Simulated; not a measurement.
SiGe (CsCl type), relaxed with PBEsol (plane waves, PAW): a = b = c = 3.1973 Å, α = β = γ = 90.00°.

```
Item                  Value
--------------------  -----
ΔH_f (eV/atom)         0.41
B₀ by P(V) fit (GPa)   85.1
```

Problem. The same phase is relaxed and computed with r²SCAN in the same code. What are the cell and these values now?

Solution. a = b = c = 3.216 Å, α = β = γ = 90.00°.

- ΔH_f (eV/atom): 0.75
- B₀ by P(V) fit (GPa): 77.0

Constructed cells (a structure type filled with these elements, in neither database checked): SiGe, CsCl type. Unstable at this level: SiGe, CsCl type with PBEsol; SiGe, CsCl type with r²SCAN. All cells were relaxed under the symmetry of their starts (and spin orders); stability against distortions was not tested throughout. Scalar-relativistic: spin–orbit coupling is off unless named, which matters more the heavier the elements.

Potentials: the earlier of the program's two PAW sets. The files were generated under PBE; for other functionals the program regenerates the frozen cores, and for LDA and PBEsol the local potential too.

The program is a plane-wave DFT code.

Formation energies count from the lowest solids of the elements computed at the same level, not from gases.
